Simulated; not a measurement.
# LiTl6C2O6F2, one structure, two calculations

Cell: a Materials Project structure (computed, not necessarily an observed phase), taken as it stands.

```cif
data_structure
_symmetry_space_group_name_H-M 'P 1'
_symmetry_Int_Tables_number 1
_cell_length_a 6.6932
_cell_length_b 7.4473
_cell_length_c 8.1354
_cell_angle_alpha 116.283
_cell_angle_beta 98.760
_cell_angle_gamma 92.315
_cell_volume 356.69
loop_
_atom_site_label
_atom_site_type_symbol
_atom_site_fract_x
_atom_site_fract_y
_atom_site_fract_z
_atom_site_occupancy
Li1 Li 0.98462 0.05880 0.01549 1
Tl2 Tl 0.73050 0.80507 0.40076 1
Tl3 Tl 0.25984 0.77297 0.68757 1
Tl4 Tl 0.20750 0.19168 0.55976 1
Tl5 Tl 0.68215 0.27286 0.33292 1
Tl6 Tl 0.76005 0.58508 0.85641 1
Tl7 Tl 0.32532 0.43154 0.08323 1
C8 C 0.77533 0.14782 0.82041 1
C9 C 0.26282 0.85805 0.15488 1
O10 O 0.85650 0.27960 0.99167 1
O11 O 0.81309 0.95978 0.76575 1
O12 O 0.66518 0.19864 0.70681 1
O13 O 0.28429 0.72294 0.99060 1
O14 O 0.19296 0.02632 0.17695 1
O15 O 0.30938 0.82182 0.29817 1
F16 F 0.96687 0.50126 0.58715 1
F17 F 0.45484 0.47411 0.57147 1
```

Atom numbers follow the list; atoms alike are taken as one site, whose name carries the number of the first.

First run. All values are calculated (DFT, PBE, plane waves and PAW, scalar-relativistic, 420 eV cutoff, Γ-centred 5×5×4 k-points, Fermi–Dirac smearing 0.05 eV), not measured.

| site | atom | V_zz (10²¹ V/m²) | η |
| --- | --- | --- | --- |
| Tl2 | 2 | -28.6 | 0.68 |
| Tl3 | 3 | -11.37 | 0.54 |
| Tl4 | 4 | 7.31 | 0.59 |
| Tl5 | 5 | -28.3 | 0.49 |
| Tl6 | 6 | -15.22 | 0.57 |
| Tl7 | 7 | 26.4 | 0.29 |
| C8 | 8 | 2.36 | 0.12 |
| C9 | 9 | 2.40 | 0.05 |
| O12 | 12 | 10.49 | 0.89 |
| O13 | 13 | 10.88 | 0.71 |
| O14 | 14 | 11.64 | 0.77 |
| O15 | 15 | 10.80 | 0.82 |
| F16 | 16 | 3.27 | 0.80 |
| F17 | 17 | -2.40 | 0.92 |

Second run. The same atoms and settings, except that the functional is r2SCAN, the cutoff is 500 eV and the mesh is 5×5×5.

**Question.** Given the first result, estimate the second.

**Answer.** 

```csv
site,atom,V_zz,η,change of V_zz
Tl2,2,-31.2,0.60,-2.58
Tl3,3,-12.01,0.49,-0.64
Tl4,4,7.31,0.47,0.00
Tl5,5,-30.7,0.45,-2.43
Tl6,6,-15.43,0.54,-0.21
Tl7,7,26.4,0.33,+0.06
C8,8,2.85,0.11,+0.49
C9,9,2.90,0.04,+0.50
O12,12,11.06,0.90,+0.57
O13,13,11.46,0.73,+0.58
O14,14,12.16,0.78,+0.52
O15,15,11.37,0.84,+0.57
F16,16,3.13,0.84,-0.14
F17,17,-2.32,0.87,+0.08
```

The largest change of V_zz is on Tl2, from -28.6 to -31.2. In per cent, |V_zz| changes by 0 to +9 on Tl, +21 on C, +4 to +5 on O, -4 to -3 on F (all sites that start above 2). The table leaves out 3 of the 17 sites, with |V_zz| up to 11.97; their tensors move by 0.60 at most along any direction. The statements above cover all sites.

Spin–orbit coupling is left out, which by the program's warning shifts gradients at and beside heavy atoms such as Tl by some per cent, and by up to a factor of two. With these PAW files V_zz is typically within 2 to 3 % of all-electron values, but misses above 10 % occur on Li.
For the first run: The largest force is 0.3 eV/Å, so the atoms aren't at the calculated equilibrium and relaxing them would move these values.
For the second run: The largest force is 0.8 eV/Å, so the atoms aren't at the calculated equilibrium and relaxing them would move these values.

Run times: of two timed runs behind this (inputs of 17 atoms), the shorter took 2.9 min of wall time and the longer 6.9 min, on 2 threads of Arm Neoverse V1. Launch command: `dft run input.yaml --threads 2 --pin off --max-ram 5120MiB --backend cpu --events-out ev --progress --plain --runs-dir out`. The hosts were shared, and the program was a development build.
